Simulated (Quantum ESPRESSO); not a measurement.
```
Cs2LaNaBr6
1.0
    0.00000     5.93009     5.75395
    5.93009     0.00000     5.75395
    5.93009     5.93009     0.00000
Cs Na La Br
2 1 1 6
Cartesian
  8.89513   8.89513   8.63092
  2.96504   2.96504   2.87697
  0.00000   0.00000   0.00000
  5.93009   5.93009   5.75395
  8.86984   5.93009   5.75395
  2.99034   5.93009   5.75395
  5.93009   8.86984   5.75395
  5.93009   2.99034   5.75395
  5.93009   5.93009   8.65885
  5.93009   5.93009   2.84904
```
The cell was made here from a computed Materials Project entry: strained by -2 % along the cube axis and by +1 % across it, atoms relaxed (PBE without dispersion, pw.x of a modified build of Quantum ESPRESSO, symmetry kept). The parent is Cs2NaLaBr6 in Fm-3m; whether this form has been observed was not checked. Stability against distortions was not tested. The run has no spin polarisation.

A lattice sum over point charges, one formal value an element (Cs +1, Na +1, La +3, Br -1), with no Sternheimer factor, costs far less than a self-consistent run. Taken along the main axis of each site's self-consistent tensor, it gives:

| site | V along that axis, point charges (a.u.) |
|---|---|
| Na (atom 3) | -0.003 |
| La (atom 4) | -0.001 |
| Br1 (atoms 5, 6, 7, 8) | 0.030 |
| Br2 (atoms 9, 10) | 0.034 |

Problem. How do the values of the PAW reconstruction of the field gradient on a scalar-relativistic PBE ground state (Quantum ESPRESSO, JTH datasets) compare?

Solution. 
```tsv
site	Vzz, PAW (a.u.)	PAW over point charges
Na	-0.040	12
La	-0.179	–
Br1	0.606	20
Br2	0.570	17
```
  Cores are frozen. Against all-electron runs on small test molecules, this scheme's |Vzz| missed by −5 % on Br. Na, La had no test against all-electron runs. Spin–orbit coupling is left out, a limit on La.
